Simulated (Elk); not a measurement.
**YN: Kohn–Sham core eigenvalues**

```
Y N
1.0
     0.00000    2.64799    2.64799
     2.64799    0.00000    2.64799
     2.64799    2.64799    0.00000
Y N
1 1
Cartesian
  0.0000 0.0000 0.0000
  1.3240 1.3240 1.3240
```

Atoms are numbered in the order listed.

The cell is the one relaxed in the Materials Project (mp-13099), not relaxed further here; entries there can be hypothetical.

Computed with Elk 11.2.3 with local patches, DFT, PBE, all-electron APW+lo, Dirac cores, scalar-relativistic bands.

Sampling and basis: a Γ-centred 9×9×9 k mesh, Fermi–Dirac smearing of 0.0272 eV, R·Kmax = 8 on the mean sphere radius, lmax = 10, no spin polarisation; no run of a second program bears this one out, and levels, gaps and moments can depend on Elk's basis and start.

Levels are Kohn–Sham eigenvalues in eV below the valence-band top. Cores are solved by the Dirac equation on point nuclei, without Breit or QED terms; the bands are scalar-relativistic. These are initial-state values: measured binding energies are usually larger (except deep s levels of the heaviest atoms), while splittings and shifts carry over better.

Y1 (sphere radius 2.35 bohr, 36.43 e inside): 1s 16852.5, 2s 2302.2, 2p1/2 2100.8, 2p3/2 2024.1, 3s 360.89, 3p1/2 286.81, 3p3/2 274.81, 3d3/2 144.50, 3d5/2 142.36

Problem. List the core levels of N2.

Solution. 1s 374.05.

Problem. What are the spin–orbit splittings of the core shells of Y1?

Solution. 2p 76.7 eV, 3p 12.0 eV, 3d 2.1 eV.

Shifts from these values (positive: deeper below the valence-band top) under changes of the run:

| change | Y1 1s (eV) | Y1 3d5/2 (eV) | N2 1s (eV) |
| --- | --- | --- | --- |
| functional PBEsol | ? | -0.14 | -1.57 |
| volume scaled by 0.94 | -0.35 | -0.33 | -0.11 |
| volume scaled by 0.98 | -0.11 | -0.11 | -0.04 |
| volume scaled by 1.01 | +0.06 | +0.05 | +0.02 |
| volume scaled by 1.04 | +0.22 | +0.21 | +0.07 |
| volume scaled by 0.96 | -0.23 | -0.22 | -0.07 |
| volume scaled by 0.99 | -0.06 | -0.05 | -0.02 |
| volume scaled by 1.02 | +0.11 | +0.11 | +0.04 |
| volume scaled by 1.06 | +0.33 | +0.31 | ? |

Problem. Give the missing entry: row "volume scaled by 1.06", column "N2 1s (eV)".

Solution. +0.11.

Problem. Give the missing entry: row "functional PBEsol", column "Y1 1s (eV)".

Solution. -11.53.

Cost: 10 timed runs behind this (inputs of 2 atoms) took 48 s to 2.1 min of wall time each (median 1.8 min), on one thread of Arm Neoverse N1 or Intel Xeon Platinum 8488C (Sapphire Rapids), where recorded. Some hosts were shared with other jobs.
